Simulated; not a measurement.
The relaxed structure here is a generated cell of PbSe: the first start was made by placing the elements on the sites of a structure type, and the end was not matched to a known phase here, so it may be hypothetical. Known forms of PbSe include space group No. 225.

One stationary structure of PbSe. Space group P-6m2 (No. 187), AFLOW prototype AB_hP2_187_d_a (B_h, as in WC). Computed with PBEsol (plane waves to 420 eV, PAW, scalar-relativistic).

```cif
data_PbSe
_chemical_formula_sum 'Pb1 Se1'
_space_group_name_H-M_alt 'P-6m2'
_space_group_IT_number 187
_space_group_name_Hall 'P -6 2'
_cell_length_a 4.12355
_cell_length_b 4.12355
_cell_length_c 3.88457
_cell_angle_alpha 90.000
_cell_angle_beta 90.000
_cell_angle_gamma 120.000
loop_
_atom_site_label
_atom_site_type_symbol
_atom_site_symmetry_multiplicity
_atom_site_Wyckoff_symbol
_atom_site_fract_x
_atom_site_fract_y
_atom_site_fract_z
_atom_site_occupancy
Pb1 Pb 1 a 0.00000 0.00000 0.00000 1
Se1 Se 1 f 0.66667 0.33333 0.50000 1
```

```yaml
volume_per_atom: 28.60 Å³
band_gap: no gap (metallic)
Density of states at the Fermi level: about 0.21 states/eV/atom (0.05 eV Fermi–Dirac broadening, 13×13×12 k-mesh)
shortest_distances: Pb–Se 3.07 Å
k-mesh: 13×13×12
```

Band energies at high-symmetry points (eV from the Fermi level; labels of this space group; no spin-orbit coupling), from −5 eV up to 2.5 eV:

| point | energies |
|---|---|
| Γ | -2.16 -1.40 -1.40 |
| M | -2.58 -1.84 -0.94 2.01 |
| K | -4.18 -0.74 0.43 1.66 |
| A | -0.71 -0.71 0.35 0.88 |
| L | -4.16 -4.11 -1.14 1.92 |
| H | -4.18 -4.00 -2.25 -0.53 |

No spin polarisation in the result.

The run could not lose the symmetry of its start: the end is stationary, and may be a saddle point rather than a minimum.

All atoms sit on sites fixed by symmetry, so only the cell could relax.
